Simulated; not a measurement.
Task: Monolayer VSb2Se4 (MnBi2Te4-type, P-3m1 in the vacuum cell, 7 atoms) is relaxed with plane-wave PAW r²SCAN+D4. What in-plane lattice and thickness result?

Result: a = 3.963 Å; 9.83 Å between the outermost nuclei.

Band gap: 0.29 eV (indirect). Valence-band maximum: off the standard path, at k = (-0.013, 0.161, 0.000). Conduction-band minimum: at Γ. Ionisation potential (Kohn–Sham): 4.46 eV. Electron affinity (Kohn–Sham): 4.17 eV. Hole effective mass, in the valley off the standard path, at k = (-0.013, 0.161, 0.000): 13 along x, 0.32 along y (mₑ). Magnetic order: ferromagnetic. Net moment: 0.43 μB per atom. Bader charges: Se -1.00 to -0.62, Sb +1.03, V +1.19 e.

The layer was typed in or built on a layer type; whether it exists free-standing was not checked. The cell was relaxed with r²SCAN+D4 under the symmetry of its start; its stability against distortions is not shown here. The final state is ferromagnetic, the only order run, not a proven ground state. The cell computed holds one magnetic atom, so no antiferromagnetic order was within reach. Other orbital occupations within this spin state were not tried. No Hubbard U is applied. Scalar-relativistic: spin–orbit coupling is off unless named, which matters more the heavier the elements.

Potentials: the later of the program's two PAW sets.
